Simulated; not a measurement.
# Notes on Ba3In2Br2O5

```
CELL_PARAMETERS angstrom
0.00000 4.29330 0.00000
4.29330 0.00000 0.00000
2.14665 2.14665 -13.04520
ATOMIC_POSITIONS crystal
Ba 0.50000 0.50000 0.00000
Ba 0.34480 0.34480 0.31040
Ba 0.65520 0.65520 0.68960
In 0.07940 0.07940 0.84120
In 0.92060 0.92060 0.15880
Br 0.20480 0.20480 0.59040
Br 0.79520 0.79520 0.40960
O 0.58960 0.08960 0.82080
O 0.08960 0.58960 0.82080
O 0.41040 0.91040 0.17920
O 0.91040 0.41040 0.17920
O 0.00000 0.00000 0.00000
```

The numbers come from plane-wave PAW DFT: r2SCAN, no spin polarisation, 500 eV, 6×6×6 Γ-centred k points, methfessel-paxton occupations (width 0.1871 eV). Nothing was relaxed.

- Stress: The pressure is -0.9 GPa (compression positive), so with the atoms held at these fractions the cell would first shrink.
- Formation energy: -2.41 eV an atom against the elements' usual phases (free molecules for gases, crystals otherwise, with no correction for O₂ or N₂), so it is bound against them; other compounds may still compete. Relaxing would lower it.
- Forces: The largest is on Ba2 (and as large on other atoms): 0.32 eV/Å, components (0.00, 0.00, 0.32). It makes 51° with the line to a nearest neighbour, O10 at 2.75 Å.
- Electronic structure: The gap is 1.97 eV, indirect (the least direct gap found is 2.62 eV).
- Band edges: Within 0.7 eV of the edges, the states project mainly on O p (91 %) below the gap and on In s (50 %) and O s (16 %) above it.

Origin: a database entry at a rescaled volume. 

Cost: the run behind this (12 atoms in its input) needed 97 s of wall time on one thread (processor not recorded). The program was a development build.
